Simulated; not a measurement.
**Y2TiO4, settings compared**

Launch command:

```bash
dft run input.yaml --threads 1 --pin off --max-ram 2560MiB --backend cpu --events-out ev --progress --plain --runs-dir out
```

input.yaml:

```yaml
crystal:
  lattice:
    - [0.0, 3.74397837, 0.0]
    - [3.74397837, 0.0, 0.0]
    - [1.87198918, 1.87198918, -6.14260018]
  atoms:
    - { symbol: "Y", position: [0.3538, 0.3538, 0.2924] }
    - { symbol: "Y", position: [0.6462, 0.6462, 0.7076] }
    - { symbol: Ti, position: [0.0, 0.0, 0.0], spin: 0.5 }
    - { symbol: O, position: [0.5, 0.0, 0.0] }
    - { symbol: O, position: [0.0, 0.5, 0.0] }
    - { symbol: O, position: [0.163, 0.163, 0.674] }
    - { symbol: O, position: [0.837, 0.837, 0.326] }
kpoints:
  mp_grid: { grid: [5, 5, 5], shift: [0, 0, 0] }
magnetization:
  spin_polarized: true
scf:
  occupations: { method: tetrahedron }
hamiltonian:
  pseudopotentials: { kind: paw }
  xc: r2scan
basis:
  ecutwfc: 500
output:
  forces: true
  stress: true
  eigenvalues: true
  write_density: true
  write_potential: true
  elf: true
  volumetric_format: npy
```

Origin of the cell: a known structure type with other elements, at an estimated volume, so it need not be a known compound.

Output of this run (shortened):

```
Warning: output.forces, output.stress, relax.cell or npt_langevin: where a Kohn–Sham band that disperses or a degenerate level is filled in part under the method tetrahedron, the forces or th […]
band count auto-derived: 38 (N_el = 58.0; filled up to band 29; 37 by the electrons, moments and atoms)
Pseudopotentials: kind: paw
Pseudopotential: Y, paw, valence charge 11, recommended cutoff 500 eV (meta_gga), Y.paw
Pseudopotential: Ti, paw, valence charge 12, recommended cutoff 500 eV (meta_gga), Ti.paw
Pseudopotential: O, paw, valence charge 6, recommended cutoff 500 eV (meta_gga), O.paw
Functional definition: r2SCAN
  exchange = r2scan_x(k0 = k0, k1 = k1, a1 = a1)
  correlation = r2scan_c
Crystal: 7 atoms, lattice volume = 86.103 Å³
Basis set: ecut = 500 eV, 2211 PW (Γ), exchange–correlation on 120×120×200 points (64 copies of the dense FFT grid, shifted against one another)
[… 15 lines left out …]
Initial density: superposition of atomic densities (chi_scale 0.1, normalization cell, long waves kept (reshape's long-wave potential 0.11 eV rms))
Starting moments: Σ|m| = 0.5 μB on 1 of 7 sites
Functional: x = r2scan, c = r2scan; τ floored in thin density (d = 2e-4 eV/Å³)
SCF iter   1: F=—  HF=-12508.939986 eV  Δρ=2.88e-2  dr2=2.52e0  dr2_τ=8.49e-2  dr2_m=1.39e-2  M=0.620 μB ∫|m|=0.638 μB
SCF iter   2: F=—  HF=-12509.367156 eV  Δρ=1.81e-2  dr2=7.64e-1  dr2_τ=1.30e-2  dr2_m=7.45e-3  M=0.808 μB ∫|m|=0.823 μB  defer=52  κ⁻¹=1.0e0(r=1)
SCF iter   3: F=—  HF=-12509.524033 eV  Δρ=1.18e-2  dr2=3.44e-1  dr2_τ=5.04e-3  dr2_m=1.95e-3  M=0.921 μB ∫|m|=0.941 μB  defer=52  κ⁻¹=4.5e-2(r=2)
SCF iter   4: F=—  HF=-12509.616288 eV  Δρ=3.23e-3  dr2=2.84e-2  dr2_τ=1.26e-3  dr2_m=2.22e-4  M=0.972 μB ∫|m|=1.001 μB  defer=51  κ⁻¹=3.6e-3(r=3)
SCF iter   5: F=—  HF=-12509.627619 eV  Δρ=2.02e-3  dr2=7.53e-3  dr2_τ=2.25e-4  dr2_m=4.99e-4  M=1.021 μB ∫|m|=1.052 μB  defer=54  κ⁻¹=1.2e-3(r=4)
[… 9 lines left out …]
SCF iter  15: F=—  HF=-12509.634797 eV  Δρ=7.81e-6  dr2=2.29e-7  dr2_τ=1.62e-9  dr2_m=2.07e-9  M=1.138 μB ∫|m|=1.180 μB  defer=54  κ⁻¹=3.8e-5(r=8)
SCF iter  16: F=—  HF=-12509.634810 eV  Δρ=7.06e-6  dr2=1.22e-7  dr2_τ=2.04e-9  dr2_m=7.19e-9  M=1.138 μB ∫|m|=1.180 μB  κ⁻¹=5.0e-5(r=8)
SCF iter  17: F=—  HF=-12509.634800 eV  Δρ=4.32e-6  dr2=4.97e-8  dr2_τ=9.19e-10  dr2_m=2.24e-9  M=1.138 μB ∫|m|=1.180 μB  κ⁻¹=2.3e-5(r=8)
SCF iter  18: F=-12509.634798 eV  HF=-12509.634798 eV  Δρ=3.58e-6  dr2=2.06e-8  dr2_τ=4.13e-10  dr2_m=3.31e-9  M=1.138 μB ∫|m|=1.180 μB  κ⁻¹=1.4e-5(r=8)
SCF iter  19: F=-12509.634790 eV  HF=-12509.634790 eV  Δρ=1.29e-6  dr2=2.59e-9  dr2_τ=6.35e-11  dr2_m=2.12e-10  M=1.138 μB ∫|m|=1.180 μB
SCF 1 converged in 19 iterations: F = -12509.634790 eV  dr2 = 2.59e-9
this state was not tested for a lower state beside it, because cold or Methfessel-Paxton smearing, or corrected tetrahedra, fill the levels in a way that the test cannot read (fill_not_monotonic; see scf.lower_state_search)
SCF converged after 19 iterations
Magnetization: 1.1379 μB (29.5689 up, 28.4311 down)
Absolute magnetization: 1.1796 μB (∫|ρ↑−ρ↓|, with the PAW one-centre terms)
Spin contamination: 0.0241 ħ² per cell (⟨S²⟩ above its minimum at these occupations)
Per-site moments (μB) at R_I (Å): [(0.054163, 0.966907), (0.054163, 0.966907), (0.485323, 0.772196), (-0.006385, 0.772196), (-0.006385, 0.772196), (0.015032, 0.826026), (0.015032, 0.826026)]
Free energy (F): -12509.634790 eV
Harris-Foulkes:  -12509.634790 eV  (|F-HF|=2.16e-9)
Internal energy: -12509.632614 eV  (E = F + TS)
E sigma→0 (E₀):  -12509.634790 eV
Entropy (-TS):   -0.002175 eV (-0.311 meV/atom)
Fermi energy:    15.287574 eV
--- Per-component energies (eV) ---
  E_band       = -289.527891
  E_kinetic    = 1601.287520
  E_local      = -3364.985139  (includes V_loc(G=0)·N_el)
  E_nonlocal   = 294.587339
  E_hartree    = 1278.165721
  E_xc         = -730.082420
  E_vxc        = -1009.836650  (∫ρ·V_xc dr)
  E_paw        = -7380.589260  (= ΣΔE_a)
  E_vpaw       = -427.586493  (= ΣTr[D̂ρ^β])
  E_aug_tail   = 0.004101  (compensation charges beyond the density's cutoff)
  E_vtau       = 60.670301  (kinetic-family band-sum trace: ∫τ·v_τ [+ j·A + Jᵃ·Aᵃ] dr)
  E_ewald      = -4207.331348
  E_core_change = -0.689128  (= ΣΔE_core)
[… 6 lines left out …]
  atom   3  Ti     0.000000     0.000000     0.000000
  atom   4  O      0.000000    -0.000000     0.000000
  atom   5  O      0.000000    -0.000000     0.000000
  atom   6  O      0.000000     0.000000     2.209608
  atom   7  O     -0.000000    -0.000000    -2.209608
  max |Σ_I F_I| component: 4.44e-16 eV/Å
--- Stress (GPa, compression-positive) ---
        7.408392      -0.000000      -0.000000
       -0.000000       7.408392      -0.000000
       -0.000000      -0.000000      -1.032300
  P = ⅓ Tr σ = 4.5948 GPa (45.948 kbar)
```

The same input was run again with these changes:

1. `scf.lower_state_search` default → light; `scf.initial_density.chi_scale` default → 0.1
2. `hamiltonian.hubbard` default → { sites: [{ species: "Y", l: d, u_eff: 4.0 }], double_counting: fll }; `scf.n_extra_bands` default → 8
3. `kpoints.mp_grid.grid` [5, 5, 5] → [2, 2, 2]
4. `crystal.atoms[0].symbol` "Y" → Yx; `scf.max_iter` default → 75

| run | end | SCF iterations | P (GPa) | max force component (eV/Å) | moment (μB) | ΔE(σ→0) (meV/atom) |
| --- | --- | --- | --- | --- | --- | --- |
| base | converged | 19 | 4.59 | 2.210 | 1.14 | 0 |
| 1 | converged | 19 | 4.59 | 2.210 | 1.14 | 0.00 |
| 2 | converged | 35 | 11.33 | 2.130 | 1.88 | – |
| 3 | converged | 19 | 5.17 | 2.216 | 1.03 | -11.06 |
| 4 | input refused | 0 | – | – | – | – |

Energies are compared only where functional, datasets, charge and starting cell are the same.

Not properties of the system: run 3 (too coarse or loose: `kpoints.mp_grid.grid` = [2, 2, 2]).

Caveats of the base run: forces and stress under tetrahedra may miss the slope of the energy; one start, so the magnetic state may not be the lowest; the k mesh is coarse if the cell is a metal.

The base run took 19 s on 1 thread of Intel(R) Xeon(R) 6975P-C (Granite Rapids) (shared host), peak memory 0.68 GiB, from the program's own first density.
